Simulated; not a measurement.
**HfCo$_{3}$B$_{2}$: hydrostatic pressure series**

The calculation used DFT r2SCAN, scalar-relativistic, plane waves, PAW. Settings: 500 eV cutoff, 12×12×12 k-mesh, Gaussian smearing of 0.10 eV, no spin polarisation.

The relaxed crystal:

```yaml
crystal:
  lattice:
    - [4.78431, 0.00000, 0.00000]
    - [-2.39215, 4.14333, 0.00000]
    - [0.00000, 0.00000, 3.03382]
  atoms:
    - { symbol: Hf, position: [0.00000, 0.00000, 0.00000] }
    - { symbol: Co, position: [0.50000, 0.00000, 0.50000] }
    - { symbol: Co, position: [0.50000, 0.50000, 0.50000] }
    - { symbol: Co, position: [0.00000, 0.50000, 0.50000] }
    - { symbol: B, position: [0.33333, 0.66667, 0.00000] }
    - { symbol: B, position: [0.66667, 0.33333, 0.00000] }
```

Cell and atoms are relaxed at each pressure within the symmetry of the start, at zero temperature, so transitions that lower the symmetry aren't seen. The k-mesh given is that at zero pressure and may differ at others.

Spin–orbit coupling is left out, which can shift energies with elements as heavy as these.

**Question.** Give the structure at 1 GPa.

**Answer.**
```yaml
crystal:
  lattice:
    - [4.77875, 0.00000, 0.00000]
    - [-2.38937, 4.13852, 0.00000]
    - [0.00000, 0.00000, 3.02948]
  atoms:
    - { symbol: Hf, position: [0.00000, 0.00000, 0.00000] }
    - { symbol: Co, position: [0.50000, 0.00000, 0.50000] }
    - { symbol: Co, position: [0.50000, 0.50000, 0.50000] }
    - { symbol: Co, position: [0.00000, 0.50000, 0.50000] }
    - { symbol: B, position: [0.33333, 0.66667, 0.00000] }
    - { symbol: B, position: [0.66667, 0.33333, 0.00000] }
```
Symmetry: P6/mmm, No. 191, hexagonal system. Conventional cell: a = 4.779 Å, b = 4.779 Å, c = 3.029 Å, α = 90.00°, β = 90.00°, γ = 120.00°. Around Hf (site symmetry 6/mmm) lie 6 B at 2.76 Å and 12 Co at 2.83 Å and 2 Hf at 3.03 Å. Around Co (site symmetry mmm) lie 4 B at 2.05 Å. B (site symmetry -6m2) is surrounded by 6 Co at 2.05 Å.

Run times: 8 of the runs behind this (inputs of 6 atoms) needed 95 s to 4.3 min of wall time each (median 1.9 min), on one thread of Arm Neoverse V2 or Intel Xeon Platinum 8488C (Sapphire Rapids). Among them: r2SCAN cell relaxation, 4.3 min. Launch command: `dft run input.yaml --threads 1 --pin off --max-ram 2560MiB --backend cpu --events-out ev --progress --plain --runs-dir out`. The hosts were shared with other jobs. The program was a development build.
